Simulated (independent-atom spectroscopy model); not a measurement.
Calculated thin-foil intensities (RBEB ionisation, xraylib yields and rates) for an ideal detector. Only a fixed set of main lines is modelled (Kα, Kβ; from Sc Lℓ, Lη, Lα, Lβ1-4,6,15, Lγ1-3; from Gd Mα and Mβ, which are rough), and Siegbahn partners within 80 eV are merged at their weighted mean. Lines under 0.5 % are left out. Conditions: 200 keV beam, spectrum up to 20 keV.

Question: Which composition gives this spectrum?

```csv
energy (keV),relative intensity
0.525,100.0
1.709,48.7
1.766,15.3
4.289,3.1
4.730,0.96
4.838,78.8
5.263,34.8
5.276,5.3
5.363,8.1
5.434,0.70
5.613,12.7
6.054,5.8
6.335,3.1
7.173,1.2
8.140,26.8
9.213,2.1
9.343,11.3
9.488,2.7
9.651,4.7
10.895,2.1
11.251,1.2
```

In this model the signal per atom, relative to the largest, is 0.293 for the peak at 0.525, 1.00 for the peak at 1.709, 0.539 for the peak at 4.838.

A. CeTaO₄
B. Ce₂Ta₂O₉
C. CeTa₃O₉
D. Ce₃TaO₇

Answer: D. Assignments: 0.525 O Kα1,2, 1.709 Ta Mα1,2, 1.766 Ta Mβ, 4.289 Ce Lℓ, 4.730 Ce Lη, 4.838 Ce Lα1,2, 5.263 Ce Lβ1, 5.276 Ce Lβ4, 5.363 Ce Lβ3, 5.434 Ce Lβ6, 5.613 Ce Lβ2,15, 6.054 Ce Lγ1, 6.335 Ce Lγ2,3, 7.173 Ta Lℓ, 8.140 Ta Lα1,2, 9.213 Ta Lβ4, 9.343 Ta Lβ1, 9.488 Ta Lβ3, 9.651 Ta Lβ2,15, 10.895 Ta Lγ1, 11.251 Ta Lγ2,3. Intensity over signal per atom gives O 100.0/0.293 ≈ 340, Ta 48.7/1.00 ≈ 49, Ce 78.8/0.539 ≈ 150, in the ratio 7 : 1 : 3.
